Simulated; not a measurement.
The calculation used an electronic-structure code, DFT PBE, scalar-relativistic, plane waves, PAW.

Plane waves to 420 eV, a k mesh through Γ of 15×15×6 on the computed 3-atom cell and Gaussian smearing (0.10 eV); no spin polarisation.

Structure with the computed forces (eV/Å) in the last three columns:

```xyz
3
Lattice="3.1082 0.0000 0.0000 -1.5541 2.6918 0.0000 0.0000 0.0000 6.9910" Properties=species:S:1:pos:R:3:forces:R:3 pbc="T T T" pressure_GPa=1.06
Hg    0.0000    0.0000    0.0000    0.0000    0.0000    0.0000
Al    0.0000    1.7945    4.7670    0.0000    0.0000   -1.0440
Al    1.5541    0.8973    2.2240    0.0000    0.0000    1.0440
```

Stress tensor (GPa, compression positive):

```
1.53 0.00 0.00
0.00 1.53 0.00
0.00 0.00 0.13
```

Spin–orbit coupling is left out, which can shift energies with elements as heavy as these.

Time and hardware: the PBE single point behind this (3 atoms in its input) took 3 s (wall time) on one thread (processor not recorded). The program was a development build.
